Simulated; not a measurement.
The cell whose phonons are given is a generated cell of Be: the first start was made by placing the elements on the sites of a structure type, and the end was not matched to a known phase here, so it may be hypothetical. Known forms of Be include space group No. 194.

Phonons of a relaxed structure of Be by density-functional perturbation theory (low response-accuracy setting, no LO–TO term) at Γ and zone-boundary points with q components 0 or ½ of the primitive reciprocal vectors. Method: r2SCAN (plane waves to 500 eV, PAW, scalar-relativistic). Γ-centred k-mesh 26×26×26, Fermi–Dirac smearing 0.05 eV. The values are rounded to 5 cm⁻¹; in metals and narrow-gap cells they move by 10 % and more with mesh and smearing.

```yaml
crystal:
  lattice:
    - [-1.24984, 1.24984, 1.24984]
    - [1.24984, -1.24984, 1.24984]
    - [1.24984, 1.24984, -1.24984]
  atoms:
    - { symbol: Be, position: [0.00000, 0.00000, 0.00000] }
```

Space group Im-3m (No. 229), bcc (W type).

```csv
q,wavenumbers (cm⁻¹; i marks imaginary)
Γ,0 (×3)
"N (½, 0, 0)","65i, 615, 685"
"H (½, ½, ½)",680 (×3)
```

It is dynamically unstable: imaginary modes at N (½, 0, 0) (65i cm⁻¹).

Following the mode at N (½, 0, 0): The pattern moves Be by 1.00 (largest amplitude of each element, relative to the largest of all) and lowers the symmetry to Cmcm (No. 63) in a cell of 2 atoms. On relaxation it does not go back: it reaches P6₃/mmc (No. 194), hcp (Mg type), 0.10 eV/atom below the parent; volume +1.2 %.

Space group P6₃/mmc (No. 194); a = 2.2631 Å, b = 2.2631 Å, c = 3.5631 Å, α = 90.00°, β = 90.00°, γ = 120.00°

| atom | site | symmetry | x | y | z |
|---|---|---|---|---|---|
| Be | 2c | -6m2 | 0.3333 | 0.6667 | 0.2500 |

No spin polarisation in the result.
